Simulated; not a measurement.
The start is a generated cell, TaC placed in the rocksalt structure type. A full variable-cell relaxation at zero pressure is run with PBEsol (plane waves to 420 eV, PAW, scalar-relativistic). The first steps use a coarse 9×9×9 k-mesh.

The start:
```yaml
crystal:
  lattice:
    - [0.00000, 2.21942, 2.21942]
    - [2.21942, 0.00000, 2.21942]
    - [2.21942, 2.21942, 0.00000]
  atoms:
    - { symbol: C, position: [0.00000, 0.00000, 0.00000] }
    - { symbol: Ta, position: [0.50000, 0.50000, 0.50000] }
```

By how much does the energy per atom fall from start to end?

Under 0.01 eV/atom.

How do the shortest distances between atoms change?

The closest pairs of elements (up to four, under 3.6 Å), start → end: C–Ta 2.22 → 2.22 Å; C–C 3.14 → 3.14 Å; Ta–Ta 3.14 → 3.14 Å.

What band gap does the relaxed structure have at this level?

Zero (metallic).

Write out the relaxed structure.


```cif
data_C4Ta4
_chemical_formula_sum 'C4 Ta4'
_space_group_name_H-M_alt 'Fm-3m'
_space_group_IT_number 225
_space_group_name_Hall '-F 4 2 3'
_cell_length_a 4.44002
_cell_length_b 4.44002
_cell_length_c 4.44002
_cell_angle_alpha 90.000
_cell_angle_beta 90.000
_cell_angle_gamma 90.000
loop_
_atom_site_label
_atom_site_type_symbol
_atom_site_symmetry_multiplicity
_atom_site_Wyckoff_symbol
_atom_site_fract_x
_atom_site_fract_y
_atom_site_fract_z
_atom_site_occupancy
C1 C 4 a 0.00000 0.00000 0.00000 1
Ta1 Ta 4 b 0.50000 0.50000 0.50000 1
```
(The calculation used a cell of 2 atoms; values per cell refer to that cell.)

The space group stays Fm-3m (No. 225) (the run could not lower it); the end is rock salt type, with 2 atoms in the primitive cell. Final values are on a 18×18×18 k-mesh of the relaxed cell. No spin polarisation in the result. The relaxed primitive cell holds an odd number of electrons. A magnetic state may lie lower.

The run could not lose the symmetry of its start; a randomly shaken copy of 2 atoms returns to this structure.

All atoms sit on sites fixed by symmetry, so only the cell could relax.
